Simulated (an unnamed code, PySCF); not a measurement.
Question: Find candidates with orbital gap 4.2 to 6.4 eV (r2SCAN/def2-TZVP, PySCF); atomisation energy 290 to 410 kcal/mol (CCSD(T)/CBS(cc-pV(Q+d)Z,cc-pV(5+d)Z) + [CCSDT(Q) - CCSD(T)]/cc-pV(D+d)Z + core + X2C, the unnamed code).

Answer: This is not unique; one that fits is 

```csv
substance,orbital gap,atomisation energy,conditions
F4S (SMILES FS(F)(F)F),5.56 eV,334.0 kcal/mol,"gas phase, geometry PBE0-D3(BJ)/def2-SVP; electronic, to ground-state atoms. No spin-orbit coupling"
```

Stability and synthesis are not judged here.
